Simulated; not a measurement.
Relaxed-ion elastic tensor of CoAs (NiAs type, P6_3/mmc) in GPa (Voigt order), the unnamed program at the PBEsol level (PAW); density 8.42 g/cm³, 13.20 Å³ per atom.

|  | 1 | 2 | 3 | 4 | 5 | 6 |
|---|---|---|---|---|---|---|
| 1 | 265 | 156 | 123 | 0.0 | 0.0 | 0.0 |
| 2 | 156 | 265 | 123 | 0.0 | 0.0 | 0.0 |
| 3 | 123 | 123 | 325 | 0.0 | 0.0 | 0.0 |
| 4 | 0.0 | 0.0 | 0.0 | 113 | 0.0 | 0.0 |
| 5 | 0.0 | 0.0 | 0.0 | 0.0 | 113 | 0.0 |
| 6 | 0.0 | 0.0 | 0.0 | 0.0 | 0.0 | 54.8 |

Question: Is the crystal mechanically stable?

Answer: Yes: the smallest eigenvalue of C is 54.8 GPa.

Question: Work out the Voigt, Reuss and Hill averages.

Answer: K_V = 184, K_R = 184, K_H = 184; G_V = 86.4, G_R = 77.5, G_H = 81.9 GPa.

Question: Give Young's modulus, Poisson's ratio, Pugh's ratio and the universal anisotropy index.

Answer: E = 9KG/(3K + G) = 214 GPa; ν = 0.31; K/G = 2.25 (ductile by the Pugh limit of 1.75); A_U = 5G_V/G_R + K_V/K_R − 6 = 0.58.

Question: Estimate the sound speeds and the Debye temperature.

Answer: v_l = √((K + 4G/3)/ρ) = 5900 m/s, v_t = √(G/ρ) = 3120 m/s, mean 3490 m/s; Θ = (h/k)(3n/4πV)^(1/3) v_m = 439 K.

Question: Solve the Christoffel equation for the three sound speeds along x, y, z.

Answer: Eigenvalues of C_ijkl n_j n_l equal ρv². In km/s, slowest first: x 2.55, 3.66, 5.61; y 2.55, 3.66, 5.61; z 3.66, 3.66, 6.21.

Question: How much does each axis shrink under pressure?

Answer: Linear compressibilities β_i = Σ_j S_ij (j = 1 to 3): x 1.9, y 1.9, z 1.6 per TPa.

The start of the workflow was typed in or built on a structure type; neither database checked (COD, Materials Project) lists it. COD files the formula under space group No. 63, so this cell is another polymorph or a model. Whether it is the stable phase at ambient conditions was not checked. The cell was relaxed with PBEsol under the symmetry of its start; of distortions, only those at the zone centre were tested. The workflow began spin-polarised and lost its moments. The volume moved by -19 % from the start of the relaxation. As this level gives no gap, shear constants depend on the k-mesh and smearing (Fermi–Dirac, 0.1 eV here). On the denser mesh and wider smearing of the elastic run this cell carries a stress of 0.3 GPa.

Potentials: the earlier of the program's two PAW sets. The files were generated under PBE; for other functionals the program regenerates the frozen cores, and for LDA and PBEsol the local potential too.
